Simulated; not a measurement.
A short materials screen. At an interface, oxygen moves towards the element that binds it most strongly. Formation energy per oxygen atom ranks the binary oxides, and the reference for it cancels in every difference.

The yardstick is SiO2 (P3₁21, hP9). Reaction per O atom: the row's oxide plus the reference's other element gives the reference oxide plus the row's element.

Where the numbers come from: ΔH_f: r²SCAN, 0 K, against the elements in the same set-up, no fitted corrections; the partner's electronegativity: pymatgen's element table.

Model phases, started by placing the elements on a structure type or from a typed cell, with no claim that they are known: SnO (P4₂/mmc, tP4). The known form of SnO is the layered litharge type (P4/nmm), which is much more stable, so this row understates how strongly tin binds oxygen. Runs started from generated or typed cells of the structure named: monoclinic ZrO2. Not checked to be the ambient phase: Li2O2 (P6₃/mmc, hP8). Known as high-pressure phases, here at zero pressure: TiO2 (Pbcn, oP12). Spin–orbit coupling is left out unless named. No other phase of the formula is at hand at the same level beside Li2O2 (P6₃/mmc, hP8). ΔH_f counts from the lowest computed solid of each element, oxygen or nitrogen as a molecular crystal: Li (Fm-3m), O (C2/m, antiferromagnetic), Pb (Fm-3m), Si (Fd-3m), Sn (Fd-3m), Ti (P6/mmm), Zr (P6_3/mmc). For Li, Sn and Ti these aren't the usual forms at ambient conditions, which are bcc, β-tin and hcp.

```
crystal                       ΔH_f (eV/atom)  atoms per O  electronegativity of the partner (Pauling)
----------------------------  --------------  -----------  ------------------------------------------
PbO2 (rutile)                         −0.936        1.500                                        2.33
TiO2 (Pbcn, oP12)                     −3.291        1.500                                        1.54
SiO2 (P3₂21, hP9)                     −2.994        1.500                                        1.90
SnO (P4₂/mmc, tP4)                    −1.003        2.000                                        1.96
SiO2 (P3₁21, hP9), reference          −2.994        1.500                                        1.90
monoclinic ZrO2                       −3.719        1.500                                        1.33
Li2O2 (P6₃/mmc, hP8)                  −1.506        2.000                                        0.98
```

The figures follow from the printed values by these rules: energy per O = ΔH_f × atoms per O; reaction energy = reference − row (positive: the row is not reduced).

Question: From the table, find energy per O and reaction energy for PbO2.

Answer: 
1. energy per O: −0.936 × 1.500 = −1.404 eV
2. reaction energy: (−4.491) − (−1.404) = −3.09 eV

Question: Rank all rows by reaction energy, most stable first.

Answer: The same steps for every row:

| crystal | energy per O (eV) | reaction energy (eV) |
|---|---|---|
| PbO2 (rutile) | −1.404 | −3.09 |
| TiO2 (Pbcn, oP12) | −4.937 | 0.45 |
| SiO2 (P3₂21, hP9) | −4.491 | 0.00 |
| SnO (P4₂/mmc, tP4) | −2.006 | −2.49 |
| SiO2 (P3₁21, hP9), reference | −4.491 | 0.00 |
| monoclinic ZrO2 | −5.579 | 1.09 |
| Li2O2 (P6₃/mmc, hP8) | −3.012 | −1.48 |

In order of reaction energy, most stable first: monoclinic ZrO2 (1.09 ± 0.065), TiO2 (Pbcn, oP12) (0.45 ± 0.065), SiO2 (P3₂21, hP9) (0.00 ± 0.065) ≈ SiO2 (P3₁21, hP9) (0.00 ± 0.065), Li2O2 (P6₃/mmc, hP8) (−1.48 ± 0.084), SnO (P4₂/mmc, tP4) (−2.49 ± 0.084), PbO2 (−3.09 ± 0.065). The ± follows from allowances picked for this note (ΔH_f 0.04 eV/atom, 0.025 eV on the figure itself), carried to first order and added in quadrature, each row's own inputs moving alone; ≈ joins neighbours closer than their two ± added in quadrature. On this figure 2 of 6 candidates do clearly better than the reference. SiO2 (P3₂21, hP9) is the mirror image of the reference, so its zero follows from symmetry.

Question: How does energy per O go with the partner's electronegativity in this set, and what is the usual reason?

Answer: The usual expectation is that energy per O rises with the partner's electronegativity (electropositive partners give up charge most readily and bind oxygen hardest). These rows show that weakly (rank correlation 0.64 over 7 rows); without Li2O2 (P6₃/mmc, hP8) it is 1.00. Li2O2 is a peroxide: its oxygen atoms are bonded in pairs and only half reduced, so its energy per O understates how strongly lithium binds oxygen in Li2O.

Not reduced by the reference's element: TiO2 (Pbcn, oP12), monoclinic ZrO2 (the elements of such rows can in turn scavenge oxygen from SiO2 (P3₁21, hP9)). Reduced: PbO2, SnO (P4₂/mmc, tP4), Li2O2 (P6₃/mmc, hP8).

Lower oxides of the row's element, ternary and intermetallic products and entropy are ignored and can undo a positive result. Uncorrected formation energies carry the functional's error for the molecule, which cancels in the reaction energy. Phases over 50 meV/atom above the lowest one at hand were not drawn (by r²SCAN where it compared them, else by the largest value; a layered or molecular lowest phase counts only with a dispersion term, so this limit says nothing about the SnO row); other phases could lie lower still. Each row is the phase named, which need not be the stable one under ambient conditions. The rows are a sample and no shortlist: familiar crystals first, some related and some not, whatever their agreement with measurement; tables with many equal figures were not kept. Limits of the draw: ΔH_f under −0.1 eV/atom; for ΔH_f, runs without a dispersion term and no Mn. As a rule kept out of such tables: 4f compounds, open-shell compounds run without a Hubbard term, cells found unstable in the tests at hand, cells close to a higher symmetry, and runs set to a pressure or over 12 % in volume from the crystal's fullest run.
